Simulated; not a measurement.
Input file for the program:

Input:
```yaml
crystal:
  lattice:
    - [5.9753389681, 0.0, 0.0]
    - [0.0, 3.7713717985, 0.0]
    - [0.0, 0.0, 9.0445355881]
  atoms:
    - { symbol: Ti, position: [0.49467467, 0.25, 0.8639533399] }
    - { symbol: Ti, position: [0.50532533, 0.75, 0.1360466601] }
    - { symbol: Ti, position: [0.00532533, 0.75, 0.3639533399] }
    - { symbol: Ti, position: [0.99467467, 0.25, 0.6360466601] }
    - { symbol: O, position: [0.4675201743, 0.75, 0.9174031577] }
    - { symbol: O, position: [0.5324798257, 0.25, 0.0825968423] }
    - { symbol: O, position: [0.0324798257, 0.25, 0.4174031577] }
    - { symbol: O, position: [0.9675201743, 0.75, 0.5825968423] }
    - { symbol: O, position: [0.7479195575, 0.25, 0.759300291] }
    - { symbol: O, position: [0.2520804425, 0.75, 0.240699709] }
    - { symbol: O, position: [0.7520804425, 0.75, 0.259300291] }
    - { symbol: O, position: [0.2479195575, 0.25, 0.740699709] }
kpoints:
  mp_grid: { grid: [5, 7, 3] }
basis: { xc_grid: 2 }
hamiltonian:
  xc: pbe
  pseudopotentials: { kind: paw }
scf:
  occupations: { method: fixed }
checkpoint: { read: static.run }
output: { bader: true, populations: true }
```

Output (shortened):

```
Pseudopotential: Ti, paw, valence charge 12
Pseudopotential: O, paw, valence charge 6
Functional definition: PBE
Crystal: 12 atoms, lattice volume = 203.821 Å³
Basis set: ecut = 420 eV, 3969 PW (Γ), exchange–correlation on 80×54×128 points (8 copies of the dense FFT grid, shifted against one another)
Bands: 60, of which v1, the nominal top of the filled ones, is band 48 counted from 1 (47 counted from 0)
Symmetry: 8 space group operations
Space group: Pnma (ITA 62), of the structure as read, at distance tolerance 5.9e-5 Å
k-points: 24 of 105
Stability of the state it starts from, as read at its close in the unpolarized treatment …
iter 1 solved again at ethr=2.56e-8 eV; its pass at ethr=3.10e-3 eV (dr2=2.46e-5 eV) is discarded
SCF iter   1: F=—  HF=-14554.935303 eV  |F-HF|=—  |Δ(HF+E_count)|=         —  Δρ=4.23e-7  dr2=2.82e-10  ethr=2.56e-8  ⟨swp⟩=4.0  Hψ=8874  notcnv=0  defer=240
preconditioner: auto → Resta (q_TF=auto, 2.407 Å⁻¹)
SCF iter   2: F=-14554.935303 eV  HF=-14554.935303 eV  |F-HF|=4.18e-10  |Δ(HF+E_count)|=   1.62e-8  Δρ=5.08e-7  dr2=4.60e-10  ethr=1.00e-12  ⟨swp⟩=12.2  Hψ=6428  notcnv=0
SCF 1 converged in 2 iterations: F = -14554.935303 eV  dr2 = 4.60e-10
SCF converged after 2 iterations
Free energy (F): -14554.935303 eV
Harris-Foulkes:  -14554.935303 eV  (|F-HF|=4.18e-10)
Internal energy: -14554.935303 eV  (E = F + TS)
E sigma→0 (E₀):  -14554.935303 eV
Fermi energy:    2.425489 eV
--- Per-component energies (eV) ---
  E_band       = -1337.211357
  E_kinetic    = 2488.924329
  E_local      = -10926.724703  (includes V_loc(G=0)·N_el)
  E_nonlocal   = 395.769467
  E_hartree    = 4451.090394
  E_xc         = -981.728017
  E_vxc        = -1242.495341  (∫ρ·V_xc dr)
  E_paw        = -5445.939245  (= ΣΔE_a)
  E_vpaw       = -954.885859  (= ΣTr[D̂ρ^β])
  E_aug_tail   = 0.020177  (compensation charges beyond the density's cutoff)
  E_ewald      = -4536.347706
  E_smearing   =  0.000000  (= −TS)
  E_closure    = 0.000000  (closes the sum)
  Σ components = -14554.935303   (vs F -14554.935303, Δ=0.00e0)
  [band-id]    e_kinetic+e_local+e_nonlocal+2·e_hartree+e_vxc+e_vpaw+e_augmentation_tail = -1337.211141   (vs E_band -1337.211357, Δ=2.16e-4)
--- Band table (eV; the first three rows and the last of 24) ---
  k-point 0: bands = ["-53.3650", "-53.3616", "-53.3402", "-53.3366", "-29.7954", "-29.7932", "-29.7811", "-29.7353", "-29.6917", "-29.6606", "-29.6237", "-29.6169", "-29.6019", "-29.5582", "-29.5450", "-29.5382", "-14.4726", "-14.2888", "-13.5965", …
  k-point 1: bands = ["-53.3643", "-53.3625", "-53.3392", "-53.3374", "-29.7935", "-29.7857", "-29.7809", "-29.7546", "-29.6797", "-29.6658", "-29.6221", "-29.6187", "-29.5893", "-29.5677", "-29.5432", "-29.5398", "-14.4331", "-14.3427", "-13.5656", …
  k-point 2: bands = ["-53.3634", "-53.3599", "-53.3410", "-53.3375", "-29.7951", "-29.7915", "-29.7812", "-29.7377", "-29.6922", "-29.6615", "-29.6615", "-29.6474", "-29.5819", "-29.5545", "-29.5478", "-29.5455", "-14.3586", "-14.1701", "-13.5430", …
  k-point 23: bands = ["-53.3518", "-53.3513", "-53.3462", "-53.3457", "-29.7898", "-29.7894", "-29.7738", "-29.7723", "-29.7264", "-29.7236", "-29.7034", "-29.7010", "-29.5667", "-29.5641", "-29.5590", "-29.5557", "-13.6693", "-13.6351", "-13.4643", …
--- Löwdin populations: 12 sites ---
  site symbol       q [e]
     0     Ti     10.6329
     1     Ti     10.6329
     2     Ti     10.6329
     3     Ti     10.6329
     4      O      6.6873
     5      O      6.6873
     6      O      6.6873
     7      O      6.6873
     8      O      6.5956
     9      O      6.5956
    10      O      6.5956
    11      O      6.5956
  spilling = 0.003509 (of n_electrons = 96.000000)
--- Bader charges: 12 sites ---
  site symbol  charge [e]  shift [e]
     0     Ti      2.2388     0.0065
     1     Ti      2.2388     0.0065
     2     Ti      2.2388     0.0065
     3     Ti      2.2388     0.0065
     4      O     -1.1685     0.0019
     5      O     -1.1685     0.0019
     6      O     -1.1685     0.0019
     7      O     -1.1685     0.0019
     8      O     -1.0702     0.0047
     9      O     -1.0702     0.0047
    10      O     -1.0702     0.0047
    11      O     -1.0702     0.0047
  shift: an alarm, by how much a part of what the PAW files miss would move the charge. Where it is large, compare
  with a run on PAW files of another source; a small one proves nothing
  estimated error of the sums over rays = 5.7e-4 e
```

Cost: about 4 core-minutes (a rough figure) on shared cores.

The workflow started from a Materials Project entry (that database holds measured and hypothetical structures alike); the Crystallography Open Database files this formula in space group No. 62, but the cells were not matched. It is not the phase usual at ambient conditions (space group No. 61, 136, 141). The cell was relaxed with PBE under the symmetry of its start; phonons on a q-mesh show no instability. The run is not spin-polarised.

Potentials: the later of the program's two PAW sets.

The program is a plane-wave DFT code.
